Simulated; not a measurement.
SnSe (rock salt)

```yaml
crystal:
  lattice:
    - [4.20738, 2.42913, 6.86912]
    - [0.00000, 2.42913, 6.86912]
    - [0.00000, -2.42913, 3.43456]
  atoms:
    - { symbol: Sn, position: [0.00000, 0.50000, 0.50000] }
    - { symbol: Sn, position: [0.50000, 0.50000, 0.50000] }
    - { symbol: Se, position: [0.00000, 0.00000, 0.00000] }
    - { symbol: Se, position: [0.50000, 0.00000, 0.00000] }
```

The atoms are displaced by Q × the pattern below, of wave vector X = (0.5, 0.5, 0.0), at fixed cell (Q in Å). By its forces on this mesh it is no single normal mode but a mixture. (q is in reciprocal vectors of the primitive cell; the cell shown is doubled to hold the pattern.)

```
atom      x       y       z
----  -----  ------  ------
Sn1   0.000   0.072   0.052
Sn2   0.000  -0.072  -0.052
Se3   0.000   0.814   0.581
Se4   0.000  -0.814  -0.581
```

Computed with PBEsol (plane waves to 420 eV, PAW, scalar-relativistic). k mesh 10×10×10 (Γ-centred), Fermi-Dirac smearing 0.05 eV. The energy includes the smearing's −TS. SnSe was relaxed with its symmetry unable to fall. The relaxation of SnSe began in P3_121 and ended in this group. This is one of several known forms of SnSe; the measured ambient cells at hand have space group No. 62. ΔE is measured from the undisplaced structure.

The scan covers Q from -0.180 to 0.180 Å in 13 points.

Problem. What is the curvature d²E/dQ² at Q = 0?

Solution. 3.9 eV/Å².

Problem. What is the energy change at Q = 0.180 Å?

Solution. 64.9 meV/cell.

(For displaced atoms, the force is minus the slope of the energy, and its curvature is a force constant, which sets phonon frequencies.)
